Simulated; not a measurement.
Calculated ¹⁰¹Ru nuclear quadrupole resonance for AlRu under strain

Cell: a structure deposited in the COD, relaxed with PBE at fixed cell and then changed (z stretched by 3 %, ions relaxed).

```
Al Ru
1.0
     2.99160    0.00000    0.00000
     0.00000    2.99160    0.00000
     0.00000    0.00000    3.08135
Al Ru
1 1
Direct
  0.00000 0.00000 0.00000
  0.50000 0.50000 0.50000
```

Sites (sets of like atoms) are named by element and the number of their first atom in this list.

Method: Kohn–Sham DFT, PBE, plane waves and PAW, scalar-relativistic, 420 eV cutoff, Γ-centred 16×16×16 k-points, Fermi–Dirac smearing 0.05 eV.

¹⁰¹Ru: I = 5/2, Q = 457.0 mb (year-2017 value). Static lattice, zero field.

**Question.** At which frequencies do the ¹⁰¹Ru NQR lines lie?

**Answer.** For I = 5/2 and η = 0 the lines are 3|C_Q|/20 and twice that; η pulls their ratio below 2.

```
site  atoms  V_zz (10²¹ V/m²)  C_Q (MHz)     η  line frequencies (MHz)
  Ru      2              1.27       14.0  0.00              2.10, 4.20
```

**Question.** And for 99Ru (I = 5/2, Q = 79.00 mb) on Ru?

**Answer.** C_Q scales with Q to 2.42 MHz, with lines at 0.363, 0.726 MHz.

An axis of threefold or higher order runs through Ru, so V_zz lies along it and η is zero.

With no gap above 0.1 eV, as in a metal, the gradients can converge slowly in k. Without spin–orbit coupling (the program notes it for Ru) the gradients can shift by some per cent, and by up to a factor of two, as the program warns. With these PAW files V_zz is typically within 2 to 3 % of all-electron values, but misses above 10 % occur on Ru.

The relaxation (1 step) took 8.8 s of wall time (8.8 s of CPU time) and 0.51 GiB at its peak, on 1 thread of Intel Xeon 6975P-C (Granite Rapids) (x86_64; 16 cores open to the job, memory cap 3.0 GiB, no GPU), a shared host with a load of 0.5 a core.
